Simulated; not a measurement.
B2O3:
```yaml
crystal:
  lattice:
    - [4.34407, 0.00000, 0.00000]
    - [-2.17203, 3.76207, 0.00000]
    - [0.00000, 0.00000, 8.39258]
  atoms:
    - { symbol: B, position: [0.77023, 0.60265, 0.77529] }
    - { symbol: B, position: [0.39735, 0.16758, 0.10863] }
    - { symbol: B, position: [0.83242, 0.22977, 0.44196] }
    - { symbol: B, position: [0.60265, 0.77023, 0.22471] }
    - { symbol: B, position: [0.16758, 0.39735, 0.89137] }
    - { symbol: B, position: [0.22977, 0.83242, 0.55804] }
    - { symbol: O, position: [0.14390, 0.54589, 0.46198] }
    - { symbol: O, position: [0.45411, 0.59801, 0.79531] }
    - { symbol: O, position: [0.40199, 0.85610, 0.12865] }
    - { symbol: O, position: [0.54589, 0.14390, 0.53802] }
    - { symbol: O, position: [0.59801, 0.45411, 0.20469] }
    - { symbol: O, position: [0.85610, 0.40199, 0.87135] }
    - { symbol: O, position: [0.00000, 0.84019, 0.66667] }
    - { symbol: O, position: [0.15981, 0.15981, 0.00000] }
    - { symbol: O, position: [0.84019, 0.00000, 0.33333] }
```

Relaxed with r²SCAN. Special points in fractions of this cell's reciprocal vectors: Γ (0.000, 0.000, 0.000); M (0.500, 0.000, 0.000); K (0.333, 0.333, 0.000); A (0.000, 0.000, 0.500); L (0.500, 0.000, 0.500); H (0.333, 0.333, 0.500).

Task: List the band energies nearest the valence-band maximum at these points for DFT-r²SCAN with PAW potentials.

Result: In eV from the valence-band maximum; about four levels below and three above (degenerate sets whole), none deeper than 8.9 eV; points with the same levels are listed once.

```
k                                below           above
-  -----------------------------------  --------------
Γ              -0.47 -0.47 -0.32 -0.31  7.44 7.70 7.70
M              -0.22 -0.19 -0.13 -0.05  7.83 8.90 9.39
K        -0.38 -0.38 -0.12 -0.11 -0.11  8.42 8.42 9.60
A              -0.54 -0.54 -0.24 -0.24  7.35 7.35 8.15
L              -0.23 -0.12 -0.07 -0.05  7.78 8.95 9.59
H  -0.41 -0.40 -0.40 -0.32 -0.08 -0.08  8.11 9.08 9.08
```

Space group P3_121. The workflow started from a Materials Project entry (that database holds measured and hypothetical structures alike); the Crystallography Open Database files this formula in space group No. 152, but the cells were not matched. Its standing as an ambient phase is unchecked. Symmetry was held in the r²SCAN relaxation; whether a distortion lowers the energy is not shown.

Potentials: the later of the program's two PAW sets.
